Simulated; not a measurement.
## Quadrupolar parameters in Bi2Te3 under strain

The cell is a structure deposited in the COD, relaxed with PBE at fixed cell and then changed (z stretched by 1 %, ions relaxed).

```xyz
5
Lattice="2.1930 1.2661 10.2673 -2.1930 1.2661 10.2673 0.0000 -2.5323 10.2673" Properties=species:S:1:pos:R:3 pbc="T T T"
Bi    0.0000    0.0000   12.3092
Bi    0.0000    0.0000   18.4927
Te    0.0000    0.0000    0.0000
Te    0.0000    0.0000    6.4862
Te    0.0000    0.0000   24.3158
```

Atoms are numbered from 1 in the order listed; like atoms form one site, named after its first atom.

The numbers come from a DFT calculation (PBE, plane waves and PAW, scalar-relativistic, 420 eV cutoff, Γ-centred 12×12×12 k-points, Fermi–Dirac smearing 0.02 eV).

Conventions: |V_zz| ≥ |V_yy| ≥ |V_xx|, η = (V_xx − V_yy)/V_zz, C_Q = eQV_zz/h. Directions are in the Cartesian axes of the cell vectors above, for the atom listed; none is given where the gradient is under 0.02 or η is above 0.95.

**Question.** What field gradients does the calculation give at each kind of site?

**Answer.** 

```tsv
site	first atom	first shell	V_zz (10²¹ V/m²)	η	direction of V_zz (x, y, z)
Bi	1	6 Te at 3.07–3.25 Å	2.94	0.00	0.00 0.00 1.00
Te3	3	6 Bi at 3.25 Å	10.35	0.00	0.00 0.00 1.00
Te4	4	3 Bi at 3.07 Å	-0.39	0.00	0.00 0.00 1.00
```

An axis of threefold or higher order runs through Bi, Te3 and Te4, so V_zz lies along it and η is zero.

Spin–orbit coupling is left out, which by the program's warning shifts gradients at and beside heavy atoms such as Bi by some per cent, and by up to a factor of two. With a gap of 0.3 eV on this mesh, the gradients can still move by some per cent as the k-mesh gets denser.

The relaxation (3 steps) took 3.4 min of wall time (3.4 min of CPU time) and 1.5 GiB at its peak, on 1 thread of Intel Xeon Platinum 8259CL CPU @ 2.50GHz (Skylake/Cascade Lake) (x86_64; 16 cores open to the job, memory cap 3.0 GiB, no GPU), a shared host with a load of 0.5 a core.
